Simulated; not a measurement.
# 121Sb nuclear quadrupole resonance in Zn3Sb4O6F6

Cell: a refined structure from the COD whose atoms were relaxed with PBE, the cell held.

Space group I-43m (No. 217); a = 8.1291 Å.

```
site  Wyckoff  site symmetry       x       y       z
  Zn       6b          -42.m  0.5000  0.0000  0.0000
  Sb       8c            .3m  0.8368  0.1632  0.1632
   O      12e           2.mm  0.7488  0.0000  0.0000
   F      12d           -4..  0.5000  0.0000  0.2500
```

One atom of each set is listed; the run and its k-mesh use a cell of 19 atoms with edges of 7.04, 7.04, 7.04 Å.

All values are calculated (DFT, PBE, plane waves and PAW, scalar-relativistic, 420 eV cutoff, Γ-centred 4×4×4 k-points, Fermi–Dirac smearing 0.02 eV), not measured.

121Sb: I = 5/2, Q = -543.0 mb (year-2017 value). Static lattice, zero field.

Task: The simulated lines lie at 71.3, 142.6 MHz. What are |C_Q|, η and |V_zz| at Sb?

Result: For I = 5/2 and η = 0 the lines are 3|C_Q|/20 and twice that; η pulls their ratio below 2. Here |C_Q| = 475 MHz, η = 0.00 and |V_zz| = 36.2 × 10²¹ V/m². The calculation gives V_zz negative; the lines don't show the sign. The site has 3 O at 2.01 Å.

An axis of threefold or higher order runs through Sb, so V_zz lies along it and η is zero.

At this cell the PBE pressure is 5 GPa, so with PBE the cell would grow if it were relaxed. Without spin–orbit coupling (the program notes it for Sb) the gradients can shift by some per cent, and by up to a factor of two, as the program warns. With these PAW files V_zz is typically within 2 to 3 % of all-electron values, but misses above 10 % occur on Sb.

The relaxation (5 steps) took 41 s of wall time (41 s of CPU time) and 0.75 GiB at its peak, on 1 thread of AMD EPYC 9R14 (Zen 4) (x86_64; 4 cores open to the job, memory cap 3.0 GiB, no GPU), a shared host with a load of 0.2 a core.
